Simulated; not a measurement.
**Question.** Each is relaxed and computed with DFT-PBE with PAW potentials. Which is the only metal?
A. SrCdSiS4, Ama2 (Pearson symbol oS28)
B. V3Si, Fm-3m (Si on 4a, V on 4b, V on 8c)
C. SiGe, Pmma (Si on 2e, Si on 2f, Ge on 2e, Ge on 2f)
D. Mg2Si, Pn-3m (Mg on 4c, Si on 2a)

**Answer.** B, V3Si, Fm-3m (Si on 4a, V on 4b, V on 8c). V3Si: metal; SrCdSiS4: gap 2.70 eV (indirect); Mg2Si: gap 0.31 eV (direct); SiGe: gap 0.37 eV (indirect). Spin orders computed, not proven ground states: V3Si, Fm-3m (Si on 4a, V on 4b, V on 8c) ferrimagnetic. Constructed cells (a structure type filled with these elements, in neither database checked): V3Si, Fm-3m (Si on 4a, V on 4b, V on 8c); Mg2Si, Pn-3m (Mg on 4c, Si on 2a). Typed or built starts, not in the databases checked: SiGe, Pmma (Si on 2e, Si on 2f, Ge on 2e, Ge on 2f). Not the usual ambient phase: V3Si, Fm-3m (the usual one is A15, Pm-3n); SiGe, Pmma (usually a disordered alloy); Mg2Si, Pn-3m (Mg on 4c, Si on 2a). Standing as an ambient phase not checked: SrCdSiS4, Ama2 (Pearson symbol oS28). All cells were relaxed under the symmetry of their starts (and spin orders); stability against distortions was not tested throughout. Spin–orbit coupling is left out wherever it is not named.

Potentials: the later of the program's two PAW sets.
